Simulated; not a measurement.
Stability test of a LiRh2 cell

Computed with DFT r2SCAN, scalar-relativistic, plane waves, PAW. Settings: cutoff 500 eV, Γ-centred mesh 12×12×18 on the computed 3-atom cell, Gaussian smearing of 0.10 eV; no spin polarisation.

The cell below (3 atoms, P6/mmm (No. 191)) is relaxed within its symmetry. It is a trial structure, and others of LiRh2 can lie lower.

```
Li Rh
1.0
     4.31237    0.00000    0.00000
    -2.15619    3.73462    0.00000
     0.00000    0.00000    2.58141
Li Rh
1 2
Direct
  0.00000 0.00000 0.00000
  0.33333 0.66667 0.50000
  0.66667 0.33333 0.50000
```

For the test a repeat of it with 6 atoms was strained at random by about 1.5 %, the atoms were moved at random (σ = 0.10 Å), and all was relaxed without symmetry on a coarse k mesh with 0.1 eV smearing.

The k mesh leaves about 4 meV/atom of noise in metals.

(1) Does it come back?

## Answers

(1) It returns to P6/mmm (No. 191), within 1 meV/atom of the start's energy. No instability shows in this cell, though one random start can't exclude a very soft mode.

Cost: 3 runs of about 7.7 core-minutes in all, on Intel Xeon Platinum 8488C (Sapphire Rapids) (shared hosts).